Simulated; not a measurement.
**SnO2: computed property card**

SnO2:
```
SnO2
1.0
    4.78976     0.00000     0.00000
    0.00000     5.82391     0.00000
    0.00000     0.00000     5.30541
Sn O
4 8
Direct
  0.00000   0.66516   0.25000
  0.50000   0.83484   0.75000
  0.50000   0.16516   0.25000
  0.00000   0.33484   0.75000
  0.76989   0.39294   0.07817
  0.73011   0.10706   0.57817
  0.73011   0.89294   0.07817
  0.76989   0.60706   0.57817
  0.23011   0.60706   0.92183
  0.26989   0.89294   0.42183
  0.26989   0.10706   0.92183
  0.23011   0.39294   0.42183
```

Space group Pbcn (No. 60); conventional cell a = 4.7898 Å, b = 5.8239 Å, c = 5.3054 Å, α = β = γ = 90.00°.

Method: DFT-PBE with PAW potentials. Structure relaxed to zero pressure with the same functional. Other levels are named where they apply.

Cell and energy:

| Quantity | Value |
|---|---|
| Volume per atom | 12.33 Å³ |
| Density | 6.76 g/cm³ |
| Formation energy from the elements (no fitted shifts) | -1.58 eV/atom |

Electronic structure:

| Quantity | Value |
|---|---|
| Band gap | 0.99 eV (smallest direct gap 1.01 eV) |
| Valence-band maximum | on the Γ–X line, 77 % of the way from Γ (k = 0.385, 0.000, 0.000 in fractions of the reciprocal vectors) |
| Conduction-band minimum | at Γ |
| Electron effective mass | 0.16 mₑ (isotropic) |
| Hole effective mass | 1.4, 1.9, 14 mₑ (principal values) |
| Gap with spin–orbit coupling | 0.99 eV |

Mechanics:

| Quantity | Result |
|---|---|
| Bulk modulus (Birch–Murnaghan fit) | 166 GPa |
| Pressure derivative B′ | 4.4 |

This is a known high-pressure phase of the composition, computed here at zero pressure and temperature. The cell was relaxed with PBE under the symmetry of its start; whether a distortion lowers the energy is not shown. The references are the lowest solids computed at this level, not always the standard phases (solids in place of the gases). Spin–orbit coupling is left out wherever it is not named.

Potentials: the earlier of the program's two PAW sets.
